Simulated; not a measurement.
La₂O₃ (bixbyite, space group No. 206) under volume change, plane-wave PAW r²SCAN, shape and atoms relaxed at each volume.

| V (Å³/atom) | E − E(relaxed) (meV/atom) | P (GPa) | gap on the k-mesh (eV) |
|---|---|---|---|
| 16.758 | 65.6 | 13.80 | 3.89 |
| 17.310 | 27.5 | 8.44 | 3.89 |
| 17.863 | 6.5 | 3.87 | 3.89 |
| 18.415 | 0.0 | 0.00 | 3.88 |
| 18.968 | … | … | … |
| 19.520 | 22.0 | -6.01 | 3.85 |
| 20.073 | … | … | … |

Problem. Fill in the missing entries.

Solution. 
- 18.968, E − E(relaxed) (meV/atom): 5.8
- 18.968, P (GPa): -3.28
- 18.968, gap on the k-mesh (eV): 3.87
- 20.073, E − E(relaxed) (meV/atom): 46.6
- 20.073, P (GPa): -8.21
- 20.073, gap on the k-mesh (eV): 3.84

Problem. What does a third-order Birch–Murnaghan fit give for V₀, B₀ and B′?

Solution. V₀ = 18.42 Å³/atom, B₀ = 117 GPa, B′ = 4.7.

Space group Ia-3 (bixbyite). The first step of the workflow began from a Materials Project structure, measured or hypothetical; the Crystallography Open Database files this formula in space group No. 206, but the cells were not matched. It is not the phase usual at ambient conditions (space group No. 164). The cell was relaxed with r²SCAN under the symmetry of its start; its stability against distortions is not shown here. Spin–orbit coupling is left out wherever it is not named.

Potentials: the earlier of the program's two PAW sets. The files were generated under PBE; for other functionals the program regenerates the frozen cores, and for LDA and PBEsol the local potential too.
